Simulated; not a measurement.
**Cu started at a second open point in rutile TiO2, 73 atoms, charge +1**

Computed with DFT, PBEsol, PAW, plane waves.

Command:

```sh
dft run in.yaml --threads 4 --pin off --max-ram 61750MiB --runs-dir r --events-out ev --progress --plain --backend cuda --devices 0, --max-vram 37GiB
```

The input less its lattice and atoms:

```yaml
crystal:
  symmetry: { detect: false }
kpoints:
  mp_grid: { grid: [1, 1, 1], shift: [0.25, 0.25, 0.25] }
hamiltonian:
  xc: pbesol
total_charge: 1
scf:
  occupations: { method: fermi_dirac, width: 0.01 }
relax:
  f_tol: 0.03
  max_steps: 80
  escape_saddle: false
  adjacent_minimum: "off"
output:
  forces: true
  eigenvalues: true
  populations: true
  charged_corrections: { epsilon: 100 }
```

Start:

```xyz
73
Lattice="9.1828 0.0000 0.0000 0.0000 9.1828 0.0000 0.0000 0.0000 8.8166" Properties=species:S:1:pos:R:3 pbc="T T T"
Ti    9.1603    0.0197    8.7952
Ti    9.1594    0.0038    2.9541
Ti    0.0247    9.1727    5.8540
Ti    0.0380    4.5585    0.0077
Ti    0.0132    4.5756    2.9457
Ti    0.0382    4.6073    5.8855
Ti    4.5905    9.1734    0.0030
Ti    4.6226    9.1789    2.9321
Ti    4.5758    0.0021    5.8535
Ti    4.5811    4.6050    8.7841
Ti    4.6098    4.6213    2.9296
Ti    4.5791    4.5795    5.9143
Ti    2.2982    2.2692    1.5027
Ti    2.3004    2.2729    4.4167
Ti    2.3041    2.3004    7.3384
Ti    2.3020    6.8424    1.4797
Ti    2.2838    6.9063    4.4030
Ti    2.2729    6.8539    7.3397
Ti    6.9010    2.2896    1.4688
Ti    6.8677    2.3167    4.3717
Ti    6.8850    2.2945    7.3343
Ti    6.8578    6.9091    1.4242
Ti    6.9062    6.9057    4.4005
Ti    6.8885    6.8553    7.3305
O     1.4182    1.3734    8.7912
O     1.3891    1.3785    2.9307
O     1.4171    1.4308    5.8827
O     1.4157    6.0160    8.7907
O     1.3894    5.9704    2.9406
O     1.3926    5.9924    5.8689
O     6.0013    1.4095    0.0348
O     5.9777    1.4213    2.9669
O     5.9905    1.4140    5.8725
O     5.9697    5.9914    8.8088
O     5.9924    6.0477    2.9422
O     5.9696    6.0090    5.8604
O     3.1790    3.1959    0.0087
O     3.2185    3.1871    2.9194
O     3.1646    3.1761    5.8404
O     3.1964    7.7701    8.8020
O     3.2180    7.7606    2.9102
O     3.2080    7.7549    5.8848
O     7.8083    3.2195    0.0126
O     7.7898    3.1897    2.9170
O     7.7922    3.1567    5.8790
O     7.7755    7.7857    8.7952
O     7.7699    7.8174    2.9190
O     7.8193    7.7525    5.8929
O     0.8955    3.6943    1.4889
O     0.8858    3.6713    4.4303
O     0.8811    3.7151    7.3479
O     0.9069    8.2823    1.4576
O     0.9194    8.2993    4.4262
O     0.9267    8.2879    7.3912
O     5.4669    3.7014    1.4551
O     5.4999    3.6759    4.3907
O     5.4749    3.6786    7.3561
O     5.5036    8.3118    1.4913
O     5.4791    8.3140    4.4221
O     5.4673    8.2742    7.3565
O     3.7190    0.8673    1.4669
O     3.6893    0.8807    4.3919
O     3.6915    0.8889    7.2902
O     3.6595    5.5156    1.4344
O     3.7175    5.4943    4.4113
O     3.6688    5.4918    7.3558
O     8.2788    0.9019    1.4753
O     8.2976    0.9048    4.4401
O     8.2473    0.9225    7.3673
O     8.2673    5.4913    1.4681
O     8.2786    5.5219    4.4396
O     8.2596    5.4887    7.3810
Cu    6.8622    4.5941    3.6849
```

Steps:

```
 step  energy less the first (eV)  largest force component (eV/Å)
start                       0.000                           3.079
    1                      -1.246                           1.640
    2                      -1.812                           0.217
    3                      -1.845                           0.141
    4                      -1.856                           0.066
    5                      -1.860                           0.061
    6                      -1.864                           0.154
    7                      -1.869                           0.036
    8                      -1.870                           0.036
    9                      -1.871                           0.033
   10                      -1.871                           0.035
   11                      -1.872                           0.034
   12                      -1.873                           0.028
   13                      -1.873                           0.028
```

End:

```xyz
73
Lattice="9.1828 0.0000 0.0000 0.0000 9.1828 0.0000 0.0000 0.0000 8.8166" Properties=species:S:1:pos:R:3 pbc="T T T"
Ti    9.1235    9.1411    8.7903
Ti    0.0087    0.0422    2.9108
Ti    0.0796    9.1696    5.9097
Ti    9.1327    4.6493    0.0072
Ti    0.1939    4.5433    2.9025
Ti    0.0072    4.5993    5.8702
Ti    4.6338    0.0402    8.7922
Ti    4.5739    9.1377    2.9166
Ti    4.5249    0.0040    5.9096
Ti    4.6385    4.5377    8.8163
Ti    4.3925    4.6390    2.8986
Ti    4.5807    4.5679    5.8629
Ti    2.2976    2.2262    1.4269
Ti    2.3329    2.2642    4.4155
Ti    2.2458    2.3544    7.3617
Ti    2.2858    6.9577    1.4288
Ti    2.2575    6.9133    4.4203
Ti    2.3496    6.8247    7.3600
Ti    6.8793    2.2950    1.4585
Ti    6.8621    2.1022    4.4284
Ti    6.9430    2.3310    7.3278
Ti    6.8804    6.8936    1.4654
Ti    6.9230    7.0682    4.4355
Ti    6.8325    6.8448    7.3268
O     1.3926    1.3974    8.8139
O     1.3863    1.3976    2.9431
O     1.4015    1.3927    5.8702
O     1.3898    6.0144    8.8100
O     1.4506    5.9746    2.9325
O     1.4103    5.9892    5.8839
O     5.9975    1.3998    8.8130
O     5.9858    1.3894    2.9213
O     6.0015    1.3643    5.9189
O     5.9912    5.9749    0.0059
O     5.9050    6.0687    2.9158
O     5.9883    6.0134    5.8616
O     3.2044    3.1689    8.8101
O     3.1414    3.2109    2.9331
O     3.1733    3.2056    5.8834
O     3.1935    7.7953    8.8157
O     3.2052    7.7897    2.9427
O     3.1958    7.7885    5.8722
O     7.7819    3.2083    0.0055
O     7.8741    3.1122    2.9174
O     7.7862    3.1753    5.8603
O     7.7779    7.7840    8.8144
O     7.7883    7.7976    2.9221
O     7.7750    7.8201    5.9207
O     0.9358    3.7071    1.4219
O     0.9031    3.6893    4.4279
O     0.8950    3.7028    7.3544
O     0.8986    8.2861    1.4808
O     0.9015    8.2722    4.4043
O     0.9018    8.2849    7.3533
O     5.4687    3.6966    1.4923
O     5.4134    3.6093    4.4369
O     5.4987    3.6886    7.3394
O     5.4915    8.2969    1.4634
O     5.5006    8.3340    4.4155
O     5.4677    8.2800    7.3570
O     3.6925    0.9014    1.4817
O     3.6926    0.9144    4.4063
O     3.6909    0.9033    7.3484
O     3.6578    5.4818    1.4214
O     3.6876    5.4971    4.4262
O     3.6980    5.4838    7.3589
O     8.2836    0.8921    1.4651
O     8.2761    0.8508    4.4186
O     8.3051    0.9049    7.3520
O     8.3059    5.4888    1.4926
O     8.3590    5.5786    4.4326
O     8.2753    5.4955    7.3406
Cu    6.8899    4.5852    3.6727
```

The calculation finished and met its thresholds.

Time: 26 s of wall time on one NVIDIA H100 with 4 processor threads, on a host shared with other runs; peak host memory 1.4 GiB.

Problem. How much energy did the relaxation gain, and which atom moved most?

Solution. 1.87 eV in 13 steps, from a start with small random displacements (neighbours that lie too close to an added atom are first pushed off); atom 20 (Ti) moved 0.22 Å, the median atom 0.05 Å (drift of the whole cell removed).

The one k point has no symmetry partners, which can distort the end along one axis.
